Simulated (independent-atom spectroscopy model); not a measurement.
X-ray reflectivity of NbN / GaN

Model calculation of the specular X-ray reflectivity by Parratt recursion with Névot-Croce roughness and Henke factors; no beam divergence or background; θ is the grazing angle of incidence, not 2θ. Photon energy 10000 eV; layers from the top.

| layer | density (g/cm³) | thickness (nm) | roughness of its top (nm) |
| --- | --- | --- | --- |
| NbN | 7.48 | 48.9 | 0.42 |
| GaN | 6.15 | substrate | 0.9 |

(θ (°), log₁₀ R): (0.070, -0.01), (0.090, -0.01), (0.110, -0.01), (0.130, -0.02), (0.150, -0.02), (0.170, -0.02), (0.190, -0.03), (0.210, -0.03), (0.230, -0.04), (0.250, -0.05), (0.270, -0.06), (0.290, -0.11), (0.310, -0.49), (0.330, -0.82), (0.350, -0.88), (0.370, -1.31), (0.390, -1.21), (0.410, -1.51), (0.430, -1.61), (0.450, -1.58), (0.470, -1.95), (0.490, -1.84), (0.510, -1.91), (0.530, -2.23), (0.550, -2.10), (0.570, -2.16), (0.590, -2.45), (0.610, -2.35), (0.630, -2.36), (0.650, -2.64), (0.670, -2.60), (0.690, -2.55), (0.710, -2.77), (0.730, -2.85), (0.750, -2.74), (0.770, -2.88), (0.790, -3.05), (0.810, -2.95), (0.830, -2.99), (0.850, -3.20), (0.870, -3.17), (0.890, -3.13), (0.910, -3.29), (0.930, -3.38), (0.950, -3.30), (0.970, -3.37), (0.990, -3.53), (1.010, -3.49), (1.030, -3.48), (1.050, -3.62), (1.070, -3.68), (1.090, -3.63), (1.110, -3.70), (1.130, -3.82), (1.150, -3.80), (1.170, -3.80), (1.190, -3.91), (1.210, -3.96), (1.230, -3.94), (1.250, -4.00)

The reflectivity stays below one half from 0.31° on. Away from its ends the grid shows 14 minima deeper than 0.02 in log₁₀ R, and log₁₀ R is -4.0 at 1.25°. Above the critical angle this step would barely resolve the fastest fringes.
